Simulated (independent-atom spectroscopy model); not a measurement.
Calculated for a thin film: kinematic factor at the mean atomic weight, Rutherford cross section in the laboratory frame with L'Ecuyer screening, area = atoms × cross section. Energy loss, isotope splitting and nuclear resonances are left out, resolution is ideal, and atoms about as light as the ion give no peak. Conditions: 3 MeV ⁷Li ions, scattering angle 165°.

Q: Every element of the compound shows at least one peak. Which elements are present, and in what ratio?

| energy (keV) | relative intensity |
| --- | --- |
| 142 | 0.34 |
| 1826 | 12.9 |
| 1871 | 100.0 |

In this model the signal per atom, relative to the largest, is 0.0113 for the peak at 142, 0.860 for the peak at 1826, 1.00 for the peak at 1871.

A: Fe₃Ni₂₀B₆. Assignments: 142 B, 1826 Fe, 1871 Ni. Intensity over signal per atom gives B 0.34/0.0113 ≈ 30, Fe 12.9/0.860 ≈ 15, Ni 100.0/1.00 ≈ 100, in the ratio 6 : 3 : 20.
